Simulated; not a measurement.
AcSb (WC-type structure)

Computed with an electronic-structure code (plane waves, PAW, 600 eV cutoff): PBE, scalar-relativistic, no spin polarisation, Γ-centred 8×8×8 mesh, 0.05 eV Gaussian smearing; PAW files: the program's generated set soft_2.

```
Ac Sb
1.0
     4.63864    0.00000    0.00000
    -2.31932    4.01718    0.00000
     0.00000    0.00000    4.25972
Ac Sb
1 1
Direct
  0.00000 0.00000 0.00000
  0.66667 0.33333 0.50000
```

The start was a prototype's sites filled with these elements, not a measured cell.

Which orbitals carry the states at the Fermi level, and how many states are there?

The filled and empty bands only just touch, so this is a zero-gap or semimetallic case rather than a good metal. Within 0.1 eV of it: Ac 6d 67 %, Sb 5p 24 % (shares among the projected shells). The density of states at the Fermi level is about 0.058 states/eV per cell, averaged over 0.3 eV.

Density of states (tetrahedra, averaged over 0.4 eV; states/eV per cell of 2 atoms; energy in eV from the Fermi level; projections on Löwdin-orthogonalised atomic orbitals, summed over sites):

```
    E  total  Ac 6d  Sb 5p  Ac 5f  Ac 7s  Sb 5s
-3.65   0.05   0.01   0.02   0.00   0.01   0.00
-3.25   0.21   0.04   0.11   0.01   0.04   0.00
-2.85   1.54   0.35   0.81   0.05   0.26   0.02
-2.45   2.66   0.78   1.39   0.09   0.30   0.03
-2.05   1.17   0.36   0.64   0.05   0.07   0.02
-1.65   1.65   0.47   0.98   0.09   0.05   0.02
-1.25   2.71   0.79   1.64   0.14   0.06   0.01
-0.85   4.18   1.15   2.63   0.26   0.03   0.01
-0.45   0.78   0.20   0.49   0.06   0.01   0.00
-0.05   0.08   0.05   0.02   0.00   0.00   0.00
 0.35   0.75   0.60   0.08   0.03   0.01   0.00
 0.75   2.27   1.79   0.14   0.13   0.12   0.01
 1.15   1.89   1.42   0.14   0.13   0.09   0.01
 1.55   0.20   0.18   0.00   0.01   0.00   0.00
 1.95   0.88   0.63   0.03   0.13   0.05   0.02
 2.35   2.46   1.38   0.16   0.59   0.15   0.07
 2.75   3.53   1.89   0.21   0.96   0.18   0.11
 3.15   3.12   1.55   0.19   0.96   0.15   0.09
 3.55   3.41   1.40   0.20   1.32   0.18   0.12
 3.95   3.85   1.42   0.22   1.82   0.15   0.06
```

Formal charges Ac³⁺, Sb³⁻ balance and leave closed shells on every ion, yet the run finds no gap: the anions' valence bands overlap the cations' empty bands. Semilocal functionals make gaps too small, by up to about 1 eV in such compounds, so the real crystal may have a narrow gap or be a semimetal.

Spin–orbit coupling, which matters for such heavy elements, is left out.

Time and hardware: the PBE single point behind this (2 atoms in its input) took 52 s of wall time on 2 threads of Arm Neoverse V1. Launch command: `dft run input.yaml --threads 2 --pin off --max-ram 3072MiB --backend cpu --events-out ev --progress --plain --runs-dir out`. The host was shared, so the time is rough. The program was a development build.
